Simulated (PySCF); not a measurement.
A molecule has these computed properties:

```
Quantity                                                                                              Value
-----------------------------------------------------------------------------------------------  ----------
highest occupied level (PBE/def2-TZVP, PySCF; gas phase, geometry B3LYP-D3(BJ)/def2-SVP)           -6.80 eV
dipole moment (r2SCAN/def2-TZVP, PySCF; gas phase, geometry B3LYP-D3(BJ)/def2-SVP)                   1.83 D
orbital gap (r2SCAN/def2-TZVP, PySCF; gas phase, geometry B3LYP-D3(BJ)/def2-SVP)                    4.55 eV
orbital gap (PBE/def2-TZVP, PySCF; gas phase, geometry B3LYP-D3(BJ)/def2-SVP)                       4.13 eV
dipole moment (PBE/def2-TZVP, PySCF; gas phase, geometry B3LYP-D3(BJ)/def2-SVP)                      1.71 D
mean static polarisability (PBE/def2-TZVP, PySCF; gas phase, geometry B3LYP-D3(BJ)/def2-SVP)     79.2 bohr³
highest occupied level (r2SCAN/def2-TZVP, PySCF; gas phase, geometry B3LYP-D3(BJ)/def2-SVP)        -7.14 eV
mean static polarisability (r2SCAN/def2-TZVP, PySCF; gas phase, geometry B3LYP-D3(BJ)/def2-SVP)  77.4 bohr³
```

To which candidate do these values belong?
(A) C2H3Br2Cl (SMILES CC(Cl)(Br)Br)
(B) C2H4BrCl (SMILES C[C@@H](Cl)Br)
(C) C6H8 (SMILES CC#CC1CC1)
(D) C4H5Br (SMILES C=C/C=C/Br)

A, C2H3Br2Cl (SMILES CC(Cl)(Br)Br). The others differ: C2H4BrCl (SMILES C[C@@H](Cl)Br) has mean static polarisability 57.4 bohr³ (r2SCAN/def2-TZVP, PySCF) and mean static polarisability 58.7 bohr³ (PBE/def2-TZVP, PySCF); C6H8 (SMILES CC#CC1CC1) has orbital gap 5.72 eV (PBE/def2-TZVP, PySCF) and orbital gap 6.28 eV (r2SCAN/def2-TZVP, PySCF); C4H5Br (SMILES C=C/C=C/Br) has highest occupied level -5.74 eV (PBE/def2-TZVP, PySCF) and orbital gap 3.60 eV (PBE/def2-TZVP, PySCF).
